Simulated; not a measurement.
KNbO$_{3}$:
```xyz
5
Lattice="3.9865 0.0000 0.0000 0.0000 3.9865 0.0000 0.0000 0.0000 3.9865" Properties=species:S:1:pos:R:3 pbc="T T T"
K      0.0000     0.0000     0.0000
Nb     1.9933     1.9933     1.9933
O      0.0000     1.9933     1.9933
O      1.9933     1.9933     0.0000
O      1.9933     0.0000     1.9933
```

Cartesian axes are those of the cell as given.

**Question.** Give the high-frequency dielectric tensor and the Born effective charge tensors of the independent atoms from DFPT, PBEsol (plane waves, PAW).

**Answer.** 
ε∞:
```
6.44  0.00  0.00
0.00  6.44  0.00
0.00  0.00  6.44
```
Z* of atom 1 (K), rows: field, columns: displacement, in e:
```
1.14  0.00  0.00
0.00  1.14  0.00
0.00  0.00  1.14
```
Z* of atom 2 (Nb), rows: field, columns: displacement, in e:
```
9.59  0.00  0.00
0.00  9.59  0.00
0.00  0.00  9.59
```
Z* of atom 3 (O), rows: field, columns: displacement, in e:
```
-7.27   0.00   0.00
 0.00  -1.73   0.00
 0.00   0.00  -1.73
```

Space group Pm-3m (cubic perovskite). This is a known high-temperature phase of the composition, computed here at zero pressure and temperature. The PBEsol relaxation kept the symmetry of its start; whether a distortion lowers the energy is not shown. The run is not spin-polarised. Scalar-relativistic: spin–orbit coupling is off unless named, which matters more the heavier the elements.

Potentials: the later of the program's two PAW sets.
